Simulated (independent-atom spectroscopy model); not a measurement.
X-ray reflectivity of AlN / Nb / SiO₂

Calculated: specular X-ray reflectivity by Parratt recursion with Névot-Croce roughness and Henke factors; no beam divergence or background; θ is the grazing angle of incidence, not 2θ. Photon energy 10000 eV; layers from the top.

```csv
layer,density (g/cm³),thickness (nm),roughness of its top (nm)
AlN,2.93,2.06,0.28
Nb,8.32,2,0.64
SiO₂,2.2,substrate,0.14
```

```csv
θ (°),log₁₀ R
0.1,-0.01
0.15,-0.02
0.2,-0.41
0.25,-0.71
0.3,-0.94
0.35,-1.14
0.4,-1.33
0.45,-1.51
0.5,-1.69
0.55,-1.88
0.6,-2.07
0.65,-2.27
0.7,-2.47
0.75,-2.68
0.8,-2.89
0.85,-3.09
0.9,-3.25
0.95,-3.37
1,-3.43
1.05,-3.46
1.1,-3.47
1.15,-3.49
1.2,-3.52
1.25,-3.56
1.3,-3.62
1.35,-3.70
1.4,-3.80
1.45,-3.93
1.5,-4.07
1.55,-4.25
1.6,-4.47
1.65,-4.72
1.7,-5.01
1.75,-5.25
1.8,-5.28
1.85,-5.14
1.9,-4.98
1.95,-4.86
2,-4.78
2.05,-4.73
```

The reflectivity stays below one half from 0.2° on. Away from its ends the grid shows 1 minimum deeper than 0.02 in log₁₀ R, and log₁₀ R is -4.7 at 2.05°.
